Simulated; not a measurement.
MgSe (rock salt, Fm-3m), a = b = c = 5.472 Å, α = β = γ = 90.00°; the cell used has 2 atoms.

Relaxed with r²SCAN.

### Question
Decompose the optical modes at the zone centre into irreducible representations, and say which are infrared and Raman allowed.

### Answer
Point group m-3m: Γ_opt = T1u. Infrared: T1u. Raman: none.

### Question
Assign frequencies (DFPT, the unnamed program at the r²SCAN level (PAW); without the LO–TO term).

### Answer
T1u 183 cm⁻¹.

The cell was relaxed with r²SCAN under the symmetry of its start; phonons on a q-mesh show no instability.

Potentials: the later of the program's two PAW sets.
